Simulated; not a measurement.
This cell of CaS (rock salt) is off equilibrium:

```
CaS
1.0
    0.00000     2.88614     2.82841
    2.88614     0.00000     2.82841
    2.88614     2.88614     0.00000
Ca S
1 1
Direct
  0.00000   0.00000   0.00000
  0.50000   0.50000   0.50000
```

Method: r2SCAN (plane waves to 500 eV, PAW, scalar-relativistic). k mesh 10×10×10 (Γ-centred), Fermi-Dirac smearing 0.05 eV. Energies are smeared free energies. Stress and pressure are positive under compression. CaS was relaxed with its symmetry unable to fall.

Task: What is the stress tensor (GPa)?

Result: 
```
  -1.82     0.00     0.00
   0.00    -1.82     0.00
   0.00     0.00     0.31
```
The pressure, a third of the trace, is -1.11 GPa.

Task: It is the relaxed cell deformed to V/V₀ = 1.020, (c/a)/(c/a)₀ = 0.980, c along z, fractional positions held. What is its energy relative to the relaxed cell?

Result: 3.8 meV/atom.

(Under strain, the slope of the energy per volume gives the stress and its curvature an elastic modulus.)
